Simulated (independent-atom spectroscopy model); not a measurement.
## PrRu₂: ion backscattering

Material: PrRu₂, density 10.288 g/cm³ (from a cell in the Crystallography Open Database). Simulated ion backscattering from a thin film (Rutherford cross sections with L'Ecuyer screening, mean atomic weights, no energy loss or resonances); ideal resolution, and atoms about as light as the ion give no peak.

Conditions: 0.2 MeV ¹H ions, scattering angle 120°.

```
energy (keV)  assignment  relative intensity  kinematic factor  cross section (b/sr)
       194.1          Ru               100.0            0.9705                   107
       195.8          Pr                88.2            0.9788                   189
```

Problem. How do the shares of the listed intensity compare with the atomic fractions?

Solution. Ru: 53.1 % of the intensity, 66.7 % of the atoms; Pr: 46.9 % of the intensity, 33.3 % of the atoms. The Rutherford cross section grows roughly as Z².
